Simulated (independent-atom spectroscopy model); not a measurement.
Angle-resolved photoemission from 4.3 nm WSe₂ on Al₂O₃

Model calculation of the angle-resolved photoelectron peak ratio of a uniform film on a substrate, with effective attenuation lengths from TPP-2M inelastic mean free paths (nominal band gaps) corrected for elastic scattering by the single-scattering albedo, Dirac-Hartree-Slater cross sections, magic-angle geometry in the dipole approximation. Angles are from the surface normal. Film WSe₂ (9.21 g/cm³) on Al₂O₃ (3.95 g/cm³), photon energy 1486.7 eV, peaks W 4d5/2 (film) and O 1s (substrate).

Attenuation lengths: 1.71 nm for the film peak in the film, 1.37 nm for the substrate peak in the film and 2.06 nm in the substrate.

The ratio is R = R∞·[1 − exp(−d/(L_f cos θ))]/exp(−d/(L_s cos θ)), with L_f and L_s the first two lengths and R∞ = 0.6360 the ratio of the bulk signals, which holds the third.

| emission angle (°) | film/substrate ratio |
| --- | --- |
| 0 | 13.4 |
| 10 | 14.1 |
| 20 | 16.5 |
| 30 | 22.3 |
| 40 | 36.4 |
| 45 | 51.6 |
| 50 | 81.0 |
| 55 | 147 |
